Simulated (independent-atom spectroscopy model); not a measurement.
# X-ray reflectivity of AlN / InP

Calculated: specular X-ray reflectivity by Parratt recursion with Névot-Croce roughness and Henke factors; no beam divergence or background; θ is the grazing angle of incidence, not 2θ. Photon energy 10000 eV; layers from the top.

```tsv
layer	density (g/cm³)	thickness (nm)	roughness of its top (nm)
AlN	2.81	4.68	0.75
InP	4.81	substrate	0.46
```

(θ (°), log₁₀ R): (0.100, -0.01), (0.150, -0.02), (0.200, -0.05), (0.250, -0.59), (0.300, -1.58), (0.350, -2.34), (0.400, -3.18), (0.450, -3.78), (0.500, -3.51), (0.550, -3.33), (0.600, -3.27), (0.650, -3.28), (0.700, -3.35), (0.750, -3.46), (0.800, -3.60), (0.850, -3.78), (0.900, -3.99), (0.950, -4.24), (1.000, -4.56), (1.050, -4.96), (1.100, -5.53), (1.150, -6.52), (1.200, -6.39), (1.250, -5.81), (1.300, -5.57), (1.350, -5.47), (1.400, -5.44), (1.450, -5.48), (1.500, -5.55), (1.550, -5.66), (1.600, -5.80), (1.650, -5.98), (1.700, -6.18), (1.750, -6.40), (1.800, -6.62), (1.850, -6.82), (1.900, -6.96), (1.950, -7.03), (2.000, -7.07), (2.050, -7.09), (2.100, -7.13), (2.150, -7.18), (2.200, -7.25), (2.250, -7.34), (2.300, -7.45), (2.350, -7.57), (2.400, -7.70), (2.450, -7.83), (2.500, -7.96), (2.550, -8.08)

The reflectivity stays below one half from 0.25° on. Away from its ends the grid shows 2 minima deeper than 0.02 in log₁₀ R, and log₁₀ R is -8.1 at 2.55°.
